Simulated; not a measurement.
Crystals of one structure type (zinc blende) and one family of elements, relaxed and computed with plane-wave PAW PBEsol; HSE06 gaps on those cells.

| crystal | gap (eV) | HSE06 gap (eV) |
|---|---|---|
| GaAs | 0.42 | 1.40 |
| InP | 0.56 | 1.44 |
| BP | 1.11 | 1.94 |
| GaN | 1.70 | 3.00 |
| AlN | 3.19 | ? |
| BN | 4.29 | 5.79 |

Problem. Fit a straight line to E_g(HSE06) against E_g and predict the withheld value.

Solution. Least squares on the 5 shown rows: E_g(HSE06) = 1.161 × E_g + (0.838), with a scatter of 0.13. For AlN this gives 4.54. The run itself gave 4.55, within the scatter.

All cells were relaxed under the symmetry of their starts (and spin orders); stability against distortions was not tested throughout. Scalar-relativistic: spin–orbit coupling is off unless named, which matters more the heavier the elements.

Potentials: the earlier of the program's two PAW sets. The files were generated under PBE; for other functionals the program regenerates the frozen cores, and for LDA and PBEsol the local potential too.
